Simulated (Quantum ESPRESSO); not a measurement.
Field gradients of LiY(BH4)4 from a PBE PAW density (pw.x of a modified build of Quantum ESPRESSO, JTH datasets) with the all-electron reconstruction of Petrilli and co-workers. The input of pw.x:

```
&CONTROL
  calculation = 'scf'
  prefix = 'x'
  pseudo_dir = './pseudo'
  outdir = './out'
  tprnfor = .true.
/
&SYSTEM
  ibrav = 0
  nat = 22
  ntyp = 4
  ecutwfc = 60
  ecutrho = 240
  occupations = 'fixed'
  nbnd = 25
/
&ELECTRONS
  conv_thr = 1e-11
/
ATOMIC_SPECIES
Li 6.940 Li.GGA_PBE-JTH.UPF
Y 88.906 Y.GGA_PBE-JTH.UPF
B 10.810 B.GGA_PBE-JTH.UPF
H 1.008 H.GGA_PBE-JTH.UPF
CELL_PARAMETERS angstrom
    6.279200000000     0.000000000000     0.000000000000
    0.000000000000     6.279200000000     0.000000000000
    0.000000000000     0.000000000000     6.333250000000
ATOMIC_POSITIONS crystal
Li     0.000000000000     0.000000000000     0.500000000000
Y      0.500000000000     0.500000000000     0.500000000000
B      0.744620000000     0.744620000000     0.309370000000
B      0.744620000000     0.255380000000     0.690630000000
B      0.255380000000     0.255380000000     0.309370000000
B      0.255380000000     0.744620000000     0.690630000000
H      0.760970000000     0.760970000000     0.503670000000
H      0.760970000000     0.239030000000     0.496330000000
H      0.239030000000     0.239030000000     0.503670000000
H      0.239030000000     0.760970000000     0.496330000000
H      0.863310000000     0.863310000000     0.215620000000
H      0.863310000000     0.136690000000     0.784380000000
H      0.136690000000     0.136690000000     0.215620000000
H      0.136690000000     0.863310000000     0.784380000000
H      0.776258720856     0.556066771245     0.264747055224
H      0.556066771245     0.223741279144     0.735252944776
H      0.223741279144     0.443933228755     0.264747055224
H      0.443933228755     0.776258720856     0.735252944776
H      0.776258720856     0.443933228755     0.735252944776
H      0.556066771245     0.776258720856     0.264747055224
H      0.223741279144     0.556066771245     0.735252944776
H      0.443933228755     0.223741279144     0.264747055224
K_POINTS automatic
4 4 4 0 0 0
```
The cell was made here from a computed Materials Project entry: H15 and its equivalents moved by 0.04 Å along (-0.95, 0.09, -0.30), space group kept. The parent is LiY(BH4)4 in P-42m; whether this form has been observed was not checked. Stability against distortions was not tested. The layers lie 2.7 Å apart; this gap hangs on dispersion, and neither it nor the stacking was checked against the measured crystal. The run has no spin polarisation.

Vzz is the sum of three terms, each taken along its main axis: the smooth valence density, the ions (nucleus and frozen core) with the augmentation charges of all other spheres, and the all-electron minus smooth density in the atom's own sphere. The split hangs on the datasets.  Cores are frozen. Against all-electron runs on small test molecules, this scheme's |Vzz| missed by +19 % on B, −3 to +1 % on H. Y had no test against all-electron runs.

| site | smooth valence density | ions and other spheres | own sphere | Vzz (a.u.) |
|---|---|---|---|---|
| Y (atom 2) | 0.086 | -0.082 | ? | ? |
| B (atoms 3, 4, 5, 6) | -0.280 | 0.240 | ? | ? |
| H1 (atoms 7, 8, 9, 10) | -0.121 | 0.278 | ? | ? |
| H2 (atoms 11, 12, 13, 14) | -0.371 | 0.560 | ? | ? |
| H3 (atoms 15, 16, 17, 18, 19, 20, …) | -0.199 | 0.365 | ? | ? |

Fill in the missing entries.


- Y (atom 2), own sphere: 0.497
- Y (atom 2), Vzz (a.u.): 0.501
- B (atoms 3, 4, 5, 6), own sphere: -0.042
- B (atoms 3, 4, 5, 6), Vzz (a.u.): -0.081
- H1 (atoms 7, 8, 9, 10), own sphere: -0.001
- H1 (atoms 7, 8, 9, 10), Vzz (a.u.): 0.157
- H2 (atoms 11, 12, 13, 14), own sphere: -0.001
- H2 (atoms 11, 12, 13, 14), Vzz (a.u.): 0.188
- H3 (atoms 15, 16, 17, 18, 19, 20, …), own sphere: -0.001
- H3 (atoms 15, 16, 17, 18, 19, 20, …), Vzz (a.u.): 0.166
